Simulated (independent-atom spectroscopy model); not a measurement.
Electron backscattering and penetration of Cu₇As₆Se₁₃

Material: Cu₇As₆Se₁₃, density 5.156 g/cm³ (from a DFT-relaxed cell). Monte Carlo simulation with 6000 electron tracks, free-atom Dirac elastic cross sections and the Joy-Luo stopping power; no straggling, secondaries or channelling.

Input settings:

```yaml
task: "sem"
elements: ["Cu", "As", "Se"]
counts: [7, 6, 13]
density: 5.156   # g/cm^3
beam_energy: [2, 7, 25]   # keV
tilt: 60   # deg
```

Beam tilt 60° from the normal.

| beam (keV) | backscatter coefficient | mean exit energy / beam energy | depth holding 99 % of tracks (nm) | median deposition depth (nm) | radius holding 90 % of exits (nm) |
| --- | --- | --- | --- | --- | --- |
| 2 | 0.50 | 0.73 | 45 | 10 | 29 |
| 7 | 0.51 | 0.77 | 300 | 76 | 180 |
| 25 | 0.53 | 0.80 | 2400 | 640 | 1500 |

Run: 0.62 s of CPU time on 1 thread of Intel(R) Xeon(R) Processor @ 2.60GHz (shared host), peak memory 0.87 GiB.
